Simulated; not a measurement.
AgF (rock salt, space group No. 225) under volume change, DFT-PBE with PAW potentials, scaled uniformly.

| V (Å³/atom) | E − E(relaxed) (meV/atom) | P (GPa) |
|---|---|---|
| 14.415 | 28.6 | 7.07 |
| 14.891 | 11.9 | 4.27 |
| 15.366 | 2.8 | 1.93 |
| 15.841 | 0.0 | 0.00 |
| 16.316 | 2.4 | -1.57 |
| 16.792 | 9.0 | -2.86 |
| 17.267 | 19.1 | -3.92 |

Problem. What does a third-order Birch–Murnaghan fit give for V₀, B₀ and B′?

Solution. V₀ = 15.84 Å³/atom, B₀ = 57.8 GPa, B′ = 5.5.

Space group Fm-3m (rock salt). The first step of the workflow began from a Materials Project structure, measured or hypothetical; the Crystallography Open Database files this formula in space group No. 225, but the cells were not matched. Its standing as an ambient phase is unchecked. Symmetry was held in the PBE relaxation; phonons on a q-mesh show no instability. The run is not spin-polarised.

Potentials: the later of the program's two PAW sets.
